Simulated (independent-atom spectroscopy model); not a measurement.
**CeSi₂Pd₂: neutron scattering length density**

Material: CeSi₂Pd₂, density 7.645 g/cm³ (from a DFT-relaxed cell). Computed from tabulated neutron scattering lengths and cross sections; absorption goes as the wavelength, and magnetic scattering is left out.

Wavelength 1 Å.

| Property | Result |
| --- | --- |
| Scattering length density | 2.81 × 10⁻⁶ Å⁻² |
| Critical q | 0.0119 Å⁻¹ |
| Absorption coefficient | 0.0925 cm⁻¹ |
| Incoherent coefficient | 0.00218 cm⁻¹ |
| N × coherent cross section (no crystal structure) | 0.181 cm⁻¹ |
| 1/e length, absorption and incoherent | 106 mm |
| X-ray scattering length density at Cu Kα (rₑNΣf₁, Henke) | 56.1 × 10⁻⁶ Å⁻² |
